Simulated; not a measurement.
The relaxed structure here is a generated cell of Ti3Al: the first start was made by placing the elements on the sites of a structure type, and the end was not matched to a known phase here, so it may be hypothetical. Known forms of Ti3Al include space group No. 194.

The end point of a relaxation of Ti3Al. Space group C2/m (No. 12). Calculation: r2SCAN (plane waves to 500 eV, PAW, scalar-relativistic).

```cif
data_Al4Ti12
_chemical_formula_sum 'Al4 Ti12'
_space_group_name_H-M_alt 'C2/m'
_space_group_IT_number 12
_space_group_name_Hall '-C 2y'
_cell_length_a 5.03793
_cell_length_b 8.83411
_cell_length_c 6.95178
_cell_angle_alpha 90.000
_cell_angle_beta 105.409
_cell_angle_gamma 90.000
loop_
_atom_site_label
_atom_site_type_symbol
_atom_site_symmetry_multiplicity
_atom_site_Wyckoff_symbol
_atom_site_fract_x
_atom_site_fract_y
_atom_site_fract_z
_atom_site_occupancy
Al1 Al 4 g 0.00000 0.15879 0.00000 1
Ti1 Ti 4 i 0.26392 0.00000 0.34798 1
Ti2 Ti 8 j 0.27621 0.32861 0.33103 1
```
(The calculation used a cell of 8 atoms; values per cell refer to that cell.)

For Ti3Al, the volume per atom is 18.64 Å³ and the band gap is zero (metallic). The density of states at the Fermi level comes out as about 0.62 states/eV/atom (0.05 eV Fermi–Dirac broadening, 11×11×7 k-mesh). The shortest distances comes out as Ti–Ti 2.73 Å; Al–Ti 2.79 Å; Al–Al 2.81 Å and the k-mesh is 11×11×7.

The calculation was run without spin polarisation, so magnetic order was not tested.

The run could not lose the symmetry of its start: the end is stationary, and may be a saddle point rather than a minimum.
